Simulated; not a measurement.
**How far is this Fe3Pt2 from the hull?**

These are results of DFT PBE, scalar-relativistic, plane waves, PAW, not measurements. Settings: cutoff 420 eV, Γ-centred meshes spaced at most about 0.3 Å⁻¹, and about 0.25 Å⁻¹ or finer for metals (2π included), Gaussian smearing. Spin is collinear.

Energies over the elements count from the elements' standard structures at the same level, with no fitted energy shifts.

All energies are static (0 K, no zero-point motion). These runs have no spin–orbit coupling, which can matter for Pt. The magnetic state reached may not be the lowest.

The competitors are the elements and 4 reference phases of this chemical system (from databases or known types: Fe2Pt, Fe3Pt, FePt, FePt3), relaxed at the same level; other known phases may be missing.

The candidate was reached from: Fe and Pt ordered on fcc sites.

```cif
data_structure
_symmetry_space_group_name_H-M 'R-3m:H'
_symmetry_Int_Tables_number 166
_cell_length_a 2.7432
_cell_length_b 2.7432
_cell_length_c 31.6965
_cell_angle_alpha 90.000
_cell_angle_beta 90.000
_cell_angle_gamma 120.000
_cell_volume 206.56
loop_
_atom_site_label
_atom_site_type_symbol
_atom_site_symmetry_multiplicity
_atom_site_Wyckoff_symbol
_atom_site_fract_x
_atom_site_fract_y
_atom_site_fract_z
_atom_site_occupancy
Fe1 Fe 6 c 0.33333 0.66667 0.77236 1
Fe2 Fe 3 b 0.66667 0.33333 0.83333 1
Pt1 Pt 6 c 0.00000 0.00000 0.70581 1
```

Q: Is it stable, and against what?

A: Not stable. Its formation energy is -0.022 eV/atom. The lowest competing mixture at this composition is this:

```csv
phase,space group,source,share of atoms,ΔE_f (eV/atom)
Fe,-,element,0.2000,-0.0018
FePt,P4/mmm (No. 123),COD,0.8000,-0.229
```

The lowest database cell of Fe (-0.0018) lies slightly below the reference, hence the non-zero entry.

The mixture lies at -0.184 eV/atom, and the candidate lies 162 meV/atom above it (161 meV/atom from unrounded values). The candidate matches no cell in the subsets of the Crystallography Open Database and the Materials Project at hand. It is metastable at best. Whether it is a true minimum wasn't tested by phonons. It carries parallel moments up to 2.8 μB.
